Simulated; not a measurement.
A run. Input:

Input:
```yaml
crystal:
  lattice:
    - [4.8442633487, 0.0, 0.0]
    - [-2.4221316743, 4.1952551226, 0.0]
    - [0.0, 0.0, 4.183341147]
  atoms:
    - { symbol: Ba, position: [0.0, 0.0, 0.0] }
    - { symbol: Au, position: [0.6666666667, 0.3333333333, 0.5] }
    - { symbol: Au, position: [0.3333333333, 0.6666666667, 0.5] }
kpoints:
  mp_grid: { grid: [10, 10, 10] }
hamiltonian:
  xc: r2scan
  pseudopotentials: { kind: paw }
scf:
  occupations: { method: gaussian, width: 0.1 }
relax:
  f_tol: 0.01
  max_steps: 60
  cell: { stress_tol: 0.008 }
output: { eigenvalues: true }
```

Output (shortened):

```
Pseudopotential: Ba, paw, valence charge 10
Pseudopotential: Au, paw, valence charge 19
Functional definition: r2SCAN
Crystal: 3 atoms, lattice volume = 85.018 Å³
Basis set: ecut = 500 eV, 2193 PW (Γ), exchange–correlation on 144×144×128 points (64 copies of the dense FFT grid, shifted against one another)
Bands: 29, of which v1, the nominal top of the filled ones, is band 24 counted from 1 (23 counted from 0)
Symmetry: 24 space group operations
Space group: P6/mmm (ITA 191), of the structure as read, at distance tolerance 4.4e-5 Å
k-points: 84 of 1000
SCF iter   1: F=—  HF=-32293.892762 eV  |F-HF|=—  |Δ(HF+E_count)|=         —  Δρ=1.02e-2  dr2=1.44e-1  dr2_τ=3.14e-2  ethr=1.77e-3  ⟨swp⟩=7.5  Hψ=11806  notcnv=0
preconditioner: auto → Kerker (q_TF=auto, 2.480 Å⁻¹)
SCF iter   2: F=—  HF=-32293.927271 eV  |F-HF|=—  |Δ(HF+E_count)|=   3.45e-2  Δρ=3.93e-3  dr2=2.72e-2  dr2_τ=2.62e-3  ethr=3.01e-4  ⟨swp⟩=2.4  Hψ=4421  notcnv=0  defer=56
SCF iter   3: F=—  HF=-32293.923414 eV  |F-HF|=—  |Δ(HF+E_count)|=   3.86e-3  Δρ=1.66e-3  dr2=5.08e-3  dr2_τ=1.72e-4  ethr=5.67e-5  ⟨swp⟩=2.3  Hψ=3799  notcnv=0  defer=56
SCF iter   4: F=—  HF=-32293.922458 eV  |F-HF|=—  |Δ(HF+E_count)|=   9.56e-4  Δρ=5.44e-4  dr2=4.27e-4  dr2_τ=9.90e-6  ethr=1.06e-5  ⟨swp⟩=2.1  Hψ=4029  notcnv=0  defer=56
SCF iter   5: F=—  HF=-32293.922423 eV  |F-HF|=—  |Δ(HF+E_count)|=   3.47e-5  Δρ=2.02e-4  dr2=4.23e-5  dr2_τ=2.16e-6  ethr=8.90e-7  ⟨swp⟩=2.1  Hψ=4037  notcnv=0  defer=56
SCF iter   6: F=—  HF=-32293.922426 eV  |F-HF|=—  |Δ(HF+E_count)|=   3.08e-6  Δρ=4.71e-5  dr2=3.48e-6  dr2_τ=1.92e-7  ethr=8.80e-8  ⟨swp⟩=2.0  Hψ=3649  notcnv=0  defer=55
SCF iter   7: F=—  HF=-32293.922427 eV  |F-HF|=—  |Δ(HF+E_count)|=   9.09e-7  Δρ=1.55e-5  dr2=5.52e-7  dr2_τ=1.06e-8  ethr=7.25e-9  ⟨swp⟩=2.0  Hψ=3862  notcnv=0  defer=55
SCF iter   8: F=-32293.922427 eV  HF=-32293.922427 eV  |F-HF|=1.35e-8  |Δ(HF+E_count)|=   5.34e-8  Δρ=7.47e-6  dr2=7.99e-8  dr2_τ=5.24e-9  ethr=2.08e-10  ⟨swp⟩=9.7  Hψ=14195  notcnv=0
SCF 1 converged in 8 iterations: F = -32293.922427 eV  dr2 = 7.99e-8
relax step   1: F+E_penalty+E_count = -32293.92242710 eV  Δ(F+E_penalty+E_count) = +0.000e0 eV  max|allowed force component| = 4.318e-17 eV/Å  Δτ_max = 0.0000 Å  P = +0.052 GPa  Ω = 85.018 Å³  (8 SCF iters, dr2 threshold 1.00e-7 eV, accepted)
Crystal: 3 atoms, lattice volume = 85.126 Å³
iter 1 solved again at ethr=6.26e-8 eV; its pass at ethr=3.10e-3 eV (dr2=3.00e-5 eV) is discarded
SCF iter   1: F=—  HF=-32293.922291 eV  |F-HF|=—  |Δ(HF+E_count)|=         —  Δρ=1.71e-4  dr2=4.60e-5  dr2_τ=8.82e-5  ethr=6.26e-8  ⟨swp⟩=2.8  Hψ=12712  notcnv=0
preconditioner: auto → Kerker (q_TF=auto, 2.480 Å⁻¹)
SCF iter   2: F=—  HF=-32293.922428 eV  |F-HF|=—  |Δ(HF+E_count)|=   1.37e-4  Δρ=6.16e-5  dr2=6.99e-6  dr2_τ=1.05e-6  ethr=6.26e-8  ⟨swp⟩=2.1  Hψ=4136  notcnv=0
SCF iter   3: F=—  HF=-32293.922418 eV  |F-HF|=—  |Δ(HF+E_count)|=   9.49e-6  Δρ=3.67e-5  dr2=3.08e-6  dr2_τ=5.78e-8  ethr=1.46e-8  ⟨swp⟩=1.3  Hψ=2465  notcnv=0
SCF iter   4: F=—  HF=-32293.922417 eV  |F-HF|=—  |Δ(HF+E_count)|=   8.69e-7  Δρ=1.19e-5  dr2=1.43e-7  dr2_τ=6.56e-9  ethr=6.42e-9  ⟨swp⟩=2.1  Hψ=3599  notcnv=0
SCF iter   5: F=—  HF=-32293.922417 eV  |F-HF|=—  |Δ(HF+E_count)|=   2.80e-8  Δρ=2.34e-6  dr2=1.01e-8  dr2_τ=2.58e-10  ethr=2.98e-10  ⟨swp⟩=2.0  Hψ=4294  notcnv=0
SCF iter   6: F=-32293.922417 eV  HF=-32293.922417 eV  |F-HF|=1.16e-10  |Δ(HF+E_count)|=   2.10e-9  Δρ=9.55e-7  dr2=7.72e-10  dr2_τ=2.97e-11  ethr=1.61e-11  ⟨swp⟩=5.2  Hψ=10398  notcnv=0
SCF 2 converged in 6 iterations: F = -32293.922417 eV  dr2 = 7.72e-10
relax step   2: F+E_penalty+E_count = -32293.92241721 eV  Δ(F+E_penalty+E_count) = +9.898e-6 eV  max|allowed force component| = 4.934e-17 eV/Å  Δτ_max = 0.0000 Å  P = -0.018 GPa  Ω = 85.126 Å³  energy of the carried Pulay correction = -2.165e-5 eV  (6 SCF …
Crystal: 3 atoms, lattice volume = 85.103 Å³
iter 1 solved again at ethr=3.29e-9 eV; its pass at ethr=3.10e-3 eV (dr2=1.58e-6 eV) is discarded
SCF iter   1: F=—  HF=-32293.922417 eV  |F-HF|=—  |Δ(HF+E_count)|=         —  Δρ=3.78e-5  dr2=2.23e-6  dr2_τ=5.12e-6  ethr=3.29e-9  ⟨swp⟩=2.8  Hψ=12695  notcnv=0
preconditioner: auto → Kerker (q_TF=auto, 2.480 Å⁻¹)
SCF iter   2: F=—  HF=-32293.922424 eV  |F-HF|=—  |Δ(HF+E_count)|=   6.94e-6  Δρ=1.45e-5  dr2=3.81e-7  dr2_τ=5.09e-8  ethr=3.29e-9  ⟨swp⟩=2.0  Hψ=4262  notcnv=0
SCF iter   3: F=—  HF=-32293.922424 eV  |F-HF|=—  |Δ(HF+E_count)|=   6.31e-8  Δρ=8.40e-6  dr2=1.60e-7  dr2_τ=3.16e-9  ethr=7.95e-10  ⟨swp⟩=1.4  Hψ=2470  notcnv=0
SCF iter   4: F=—  HF=-32293.922424 eV  |F-HF|=—  |Δ(HF+E_count)|=   4.44e-8  Δρ=2.71e-6  dr2=6.67e-9  dr2_τ=3.41e-10  ethr=3.34e-10  ⟨swp⟩=2.1  Hψ=3591  notcnv=0
SCF iter   5: F=-32293.922424 eV  HF=-32293.922424 eV  |F-HF|=7.28e-12  |Δ(HF+E_count)|=   1.54e-9  Δρ=5.42e-7  dr2=4.43e-10  dr2_τ=1.30e-11  ethr=3.03e-12  ⟨swp⟩=5.0  Hψ=10314  notcnv=0
SCF 3 converged in 5 iterations: F = -32293.922424 eV  dr2 = 4.43e-10
relax step   3: F+E_penalty+E_count = -32293.92242378 eV  Δ(F+E_penalty+E_count) = -6.578e-6 eV  max|allowed force component| = 5.243e-17 eV/Å  Δτ_max = 0.0000 Å  P =  0.000 GPa  Ω = 85.103 Å³  energy of the carried Pulay correction = -1.704e-5 eV  (5 SCF …
Crystal: 3 atoms, lattice volume = 85.103 Å³
iter 1 solved again at ethr=7.73e-7 eV; its pass at ethr=3.10e-3 eV (dr2=3.71e-4 eV) is discarded
SCF iter   1: F=—  HF=-32293.921929 eV  |F-HF|=—  |Δ(HF+E_count)|=         —  Δρ=2.54e-4  dr2=9.82e-7  dr2_τ=5.10e-9  ethr=7.73e-7  ⟨swp⟩=2.9  Hψ=17866  notcnv=0
preconditioner: auto → Kerker (q_TF=auto, 2.480 Å⁻¹)
SCF iter   2: F=—  HF=-32293.922318 eV  |F-HF|=—  |Δ(HF+E_count)|=   3.89e-4  Δρ=1.29e-4  dr2=2.45e-7  dr2_τ=4.95e-6  ethr=2.05e-9  ⟨swp⟩=2.3  Hψ=4470  notcnv=0
SCF iter   3: F=—  HF=-32293.922441 eV  |F-HF|=—  |Δ(HF+E_count)|=   1.23e-4  Δρ=3.60e-6  dr2=2.89e-9  dr2_τ=3.46e-9  ethr=5.10e-10  ⟨swp⟩=2.1  Hψ=3851  notcnv=0
SCF iter   4: F=—  HF=-32293.922441 eV  |F-HF|=—  |Δ(HF+E_count)|=   8.28e-8  Δρ=1.09e-6  dr2=9.39e-10  dr2_τ=7.91e-11  ethr=6.02e-12  ⟨swp⟩=2.0  Hψ=4157  notcnv=0
SCF iter   5: F=—  HF=-32293.922441 eV  |F-HF|=—  |Δ(HF+E_count)|=   3.67e-9  Δρ=3.43e-7  dr2=1.15e-10  dr2_τ=4.87e-12  ethr=1.96e-12  ⟨swp⟩=2.0  Hψ=3698  notcnv=0
SCF iter   6: F=—  HF=-32293.922441 eV  |F-HF|=—  |Δ(HF+E_count)|=  1.02e-10  Δρ=1.01e-7  dr2=1.25e-11  dr2_τ=3.97e-13  ethr=2.39e-13 (applied; sched 1.00e-12)  ⟨swp⟩=2.0  Hψ=3853  notcnv=0
SCF iter   7: F=—  HF=-32293.922441 eV  |F-HF|=—  |Δ(HF+E_count)|=  7.28e-12  Δρ=2.50e-8  dr2=1.10e-12  dr2_τ=1.79e-14  ethr=2.60e-14 (applied; sched 1.00e-12)  ⟨swp⟩=2.0  Hψ=3906  notcnv=0
SCF iter   8: F=-32293.922441 eV  HF=-32293.922441 eV  |F-HF|=3.64e-12  |Δ(HF+E_count)|=  2.18e-11  Δρ=5.87e-9  dr2=5.57e-14  dr2_τ=1.27e-15  ethr=1.00e-12  ⟨swp⟩=5.0  Hψ=10499  notcnv=0
SCF 4 converged in 8 iterations: F = -32293.922441 eV  dr2 = 5.57e-14
relax step   4: F+E_penalty+E_count = -32293.92244112 eV  Δ(F+E_penalty+E_count) = -1.734e-5 eV  max|allowed force component| = 3.392e-17 eV/Å  Δτ_max = 0.0000 Å  P =  0.000 GPa  Ω = 85.103 Å³  stress off target by 4.44e-3 GPa  SCF on the basis re-selected at …
basis re-selected at this cell: Δ(F+E_penalty+E_count) = -1.734e-5 eV, ΔP = +0.000 GPa vs the last step
the relaxation is at rest under the 24 symmetry operations that the run kept from its start: a minimum is not shown …
SCF converged after 8 iterations
Free energy (F): -32293.922441 eV
Harris-Foulkes:  -32293.922441 eV  (|F-HF|=3.64e-12)
Internal energy: -32293.917749 eV  (E = F + TS)
E sigma→0 (E₀):  -32293.920095 eV
Entropy (-TS):   -0.004692 eV (-1.564 meV/atom)
Fermi energy:    12.594661 eV
--- Per-component energies (eV) ---
  E_band       = -773.469516
  E_kinetic    = 1382.454347
  E_local      = -5790.572510  (includes V_loc(G=0)·N_el)
  E_nonlocal   = 203.727713
  E_hartree    = 2465.786175
  E_xc         = -594.628652
  E_vxc        = -764.612545  (∫ρ·V_xc dr)
  E_paw        = -24713.392692  (= ΣΔE_a)
  E_vpaw       = -786.566626  (= ΣTr[D̂ρ^β])
  E_aug_tail   = 0.001445  (compensation charges beyond the density's cutoff)
  E_vtau       = 50.526314  (kinetic-family band-sum trace: ∫τ·v_τ [+ j·A + Jᵃ·Aᵃ] dr)
  E_ewald      = -5247.011343
  E_core_change = -0.282232  (= ΣΔE_core)
  E_smearing   = -0.004692  (= −TS)
  E_closure    = 0.000000  (closes the sum)
  Σ components = -32293.922441   (vs F -32293.922441, Δ=0.00e0)
  [band-id]    e_kinetic+e_local+e_nonlocal+2·e_hartree+e_vxc+e_vpaw+e_augmentation_tail+e_vtau = -773.469511   (vs E_band -773.469516, Δ=4.80e-6)
--- Forces (eV/Å), atoms counted from 1 ---
  atom   1  Ba     0.00000000     0.00000000     0.00000000
  atom   2  Au     0.00000000     0.00000000     0.00000000
  atom   3  Au     0.00000000     0.00000000     0.00000000
  max |Σ_I F_I| component: 3.70e-17 eV/Å
--- Stress (GPa, compression-positive) ---
       -0.002382       0.000000       0.000000
        0.000000      -0.002382       0.000000
        0.000000       0.000000       0.004440
  P = ⅓ Tr σ = -0.0001 GPa (-0.001 kbar)
--- Band table (eV; the first three rows and the last of 84) ---
  k-point 0: bands = ["-95.1300", "-95.1192", "-46.0400", "-46.0400", "-45.9851", "-45.9611", "-45.9180", "-45.9180", "-16.5588", "-1.3576", "-1.3576", "-1.2139", "5.5007", "7.3378", "7.7310", "7.7310", "7.8385", "7.8385", "8.2060", "8.2060", "8.5300", …
  k-point 1: bands = ["-95.1300", "-95.1192", "-46.0400", "-46.0400", "-45.9851", "-45.9612", "-45.9180", "-45.9180", "-16.5554", "-1.3519", "-1.3519", "-1.2758", "5.6038", "7.4062", "7.6889", "7.6889", "7.8506", "7.8506", "8.1625", "8.1625", "8.5789", …
  k-point 2: bands = ["-95.1300", "-95.1192", "-46.0400", "-46.0400", "-45.9853", "-45.9613", "-45.9180", "-45.9180", "-16.5463", "-1.4313", "-1.3371", "-1.3371", "5.8680", "7.5980", "7.5980", "7.6182", "7.8658", "7.8658", "8.0611", "8.0611", "8.7112", …
  k-point 83: bands = ["-95.1253", "-95.1239", "-46.0517", "-45.9882", "-45.9753", "-45.9722", "-45.9702", "-45.9062", "-16.5127", "-1.6837", "-1.4429", "-1.4146", "6.8113", "7.0243", "7.1556", "7.2808", "8.1451", "8.3038", "8.8264", "8.8526", "9.1326", …
--- Relaxed structure (3 steps of the walk, 3 accepted, 1 SCFs on fresh bases) ---
  F+E_penalty+E_count = -32293.92244112 eV   max|allowed force component| = 3.392e-17 eV/Å   (the final SCF, on the basis selected at the relaxed cell)
  cell:  # Å, volume = 85.1032 Å³
    - [4.845525859973876, -2.8875059890636464e-11, 0.0]
    - [-2.422762929961932, 4.196348489446253, 0.0]
    - [0.0, 0.0, 4.185365854975818]
  atoms:
    - { symbol: Ba, position: [0.0, 0.0, 0.0] }
    - { symbol: Au, position: [0.6666666666666667, 0.33333333333333337, 0.5000000000000001] }
    - { symbol: Au, position: [0.33333333333333337, 0.6666666666666666, 0.5000000000000001] }
```

Cost: around 110 core-seconds (rough) on shared cores.

The workflow started from a Materials Project entry (that database holds measured and hypothetical structures alike); the Crystallography Open Database files this formula in space group No. 191, but the cells were not matched. Whether it is the stable phase at ambient conditions was not checked. Symmetry was held in the r²SCAN relaxation; whether a distortion lowers the energy is not shown. Scalar-relativistic: spin–orbit coupling is off unless named, which matters more the heavier the elements.

Potentials: the later of the program's two PAW sets.

The program is a plane-wave DFT code.
